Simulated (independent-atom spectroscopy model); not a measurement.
# X-ray reflectivity of Pd / SrTiO₃ / CeO₂ / GaN

Calculated: specular X-ray reflectivity by Parratt recursion with Névot-Croce roughness and Henke factors; no beam divergence or background; θ is the grazing angle of incidence, not 2θ. Photon energy 8047.8 eV; layers from the top.

```
 layer  density (g/cm³)  thickness (nm)  roughness of its top (nm)
    Pd             10.7            8.03                       0.65
SrTiO₃             4.52             7.6                       0.34
  CeO₂             6.43            6.06                       0.95
   GaN             6.15       substrate                       0.83
```

```
θ (°)  log₁₀ R
  0.1    -0.02
 0.15    -0.03
  0.2    -0.04
 0.25    -0.06
  0.3    -0.08
 0.35    -0.18
  0.4    -0.28
 0.45    -0.39
  0.5    -0.59
 0.55    -0.95
  0.6    -1.47
 0.65    -1.96
  0.7    -2.46
 0.75    -2.66
  0.8    -2.31
 0.85    -2.14
  0.9    -2.15
 0.95    -2.26
    1    -2.44
 1.05    -2.75
  1.1    -3.26
 1.15    -4.08
  1.2    -4.29
 1.25    -3.84
  1.3    -3.54
 1.35    -3.35
  1.4    -3.29
 1.45    -3.34
  1.5    -3.50
 1.55    -3.74
  1.6    -4.09
 1.65    -4.64
  1.7    -5.57
 1.75    -5.02
  1.8    -4.57
 1.85    -4.37
  1.9    -4.29
 1.95    -4.28
    2    -4.35
 2.05    -4.50
  2.1    -4.73
 2.15    -5.02
  2.2    -5.35
 2.25    -5.49
  2.3    -5.38
 2.35    -5.23
  2.4    -5.14
 2.45    -5.12
  2.5    -5.15
 2.55    -5.23
```

The reflectivity stays below one half from 0.45° on. Away from its ends the grid shows 4 minima deeper than 0.02 in log₁₀ R, and log₁₀ R is -5.2 at 2.55°.
